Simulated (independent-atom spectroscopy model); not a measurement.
X-ray fluorescence of La₂O₃

Material: La₂O₃, density 6.51 g/cm³ (nominal value). Simulated primary fluorescence of a thick homogeneous sample (Sherman equation, xraylib cascade cross sections); no secondary enhancement or detector response. Only a fixed set of main lines is modelled (Kα, Kβ; from Sc Lℓ, Lη, Lα, Lβ1-4,6,15, Lγ1-3; from Gd Mα and Mβ, which are rough), and Siegbahn partners within 80 eV are merged at their weighted mean. Lines under 1 keV or 0.3 % are left out.

Conditions: 59.54 keV photons, incidence 30°, take-off 60° from the surface.

```
energy (keV)  assignment  relative intensity  depth (μm)
       4.649    La Lα1,2                0.86         4.6
       5.042      La Lβ1                0.54         5.6
      33.034      La Kα2                53.8          65
      33.442      La Kα1               100.0          65
      37.720      La Kβ3                11.1          72
      37.801      La Kβ1                21.6          72
      38.728      La Kβ2                 7.2          73
```

The depth is the 1/e sampling depth of each line in this geometry.

No peak is listed for O: its lines are not excited, lie outside the range or fall under the cut.
